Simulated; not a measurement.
ZrGe₂:
```yaml
crystal:
  lattice:
    - [1.92340, -7.56641, 0.00000]
    - [1.92340, 7.56641, 0.00000]
    - [0.00000, 0.00000, 3.80956]
  atoms:
    - { symbol: Zr, position: [0.10469, 0.89531, 0.75000] }
    - { symbol: Zr, position: [0.89531, 0.10469, 0.25000] }
    - { symbol: Ge, position: [0.44044, 0.55956, 0.75000] }
    - { symbol: Ge, position: [0.55956, 0.44044, 0.25000] }
    - { symbol: Ge, position: [0.25026, 0.74974, 0.25000] }
    - { symbol: Ge, position: [0.74974, 0.25026, 0.75000] }
```

Relaxed with PBE. Special points in fractions of this cell's reciprocal vectors: Γ (0.000, 0.000, 0.000); Y (-0.500, 0.500, 0.000); C0 (-0.266, 0.734, 0.000); Σ0 (0.266, 0.266, 0.000); Z (0.000, 0.000, 0.500); A0 (0.266, 0.266, 0.500); E0 (-0.266, 0.734, 0.500); T (-0.500, 0.500, 0.500); S (0.000, 0.500, 0.000); R (0.000, 0.500, 0.500).

List the band energies nearest the Fermi level at these points for the unnamed program at the PBE level (PAW).

In eV from the Fermi level; about four levels below and three above (degenerate sets whole), none deeper than 8.9 eV; points with the same levels are listed once.

```json
[
 {"k": "Γ", "below": "-2.08 -2.00 -1.98 -0.31", "above": "1.17 1.39 1.46"},
 {"k": "Y", "below": "-2.13 -1.74 -1.37 -0.12", "above": "1.14 1.14 1.43"},
 {"k": "C0", "below": "-1.30 -0.63 -0.34 -0.02", "above": "0.90 1.11 1.93"},
 {"k": "Z", "below": "-2.33 -2.33 -1.61 -1.61", "above": "0.07 0.07 0.36 0.36"},
 {"k": "A0", "below": "-3.05 -3.05 -2.18 -2.18", "above": "2.01 2.01 2.55 2.55"},
 {"k": "T", "below": "-0.57 -0.57 -0.07 -0.07", "above": "2.16 2.16 2.68 2.68"},
 {"k": "S", "below": "-1.40 -0.55 -0.30 -0.12", "above": "0.60 1.12 2.04"},
 {"k": "R", "below": "-3.03 -3.03 -2.18 -2.18", "above": "2.05 2.05 2.59 2.59"}
]
```

Space group Cmcm. The workflow started from a Materials Project entry (that database holds measured and hypothetical structures alike); the Crystallography Open Database files this formula in space group No. 63, but the cells were not matched. Whether it is the stable phase at ambient conditions was not checked. Symmetry was held in the PBE relaxation; its stability against distortions is not shown here. No spin polarisation was allowed. Spin–orbit coupling is left out wherever it is not named.

Potentials: the earlier of the program's two PAW sets.
